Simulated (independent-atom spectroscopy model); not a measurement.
## NaCaMg₁₄: ion backscattering

Material: NaCaMg₁₄, density 1.714 g/cm³ (from a DFT-relaxed cell). Simulated ion backscattering from a thin film (Rutherford cross sections with L'Ecuyer screening, mean atomic weights, no energy loss or resonances); ideal resolution, and atoms about as light as the ion give no peak.

Input settings:

```yaml
task: "rbs"
elements: ["Na", "Ca", "Mg"]
counts: [1, 1, 14]
density: 1.714   # g/cm^3
ion: "He"
ion_energy: 2.0   # MeV
scattering_angle: 120   # deg
```

Conditions: 2 MeV ⁴He ions, scattering angle 120°.

```tsv
energy (keV)	assignment	relative intensity	kinematic factor	cross section (b/sr)
1179	Na	6.0	0.5896	0.269
1214	Mg	100.0	0.6070	0.321
1481	Ca	20.2	0.7403	0.909
```

Question: How do the shares of the listed intensity compare with the atomic fractions?

Answer: Mg: 79.2 % of the intensity, 87.5 % of the atoms; Ca: 16.0 % of the intensity, 6.2 % of the atoms; Na: 4.7 % of the intensity, 6.2 % of the atoms. The Rutherford cross section grows roughly as Z².
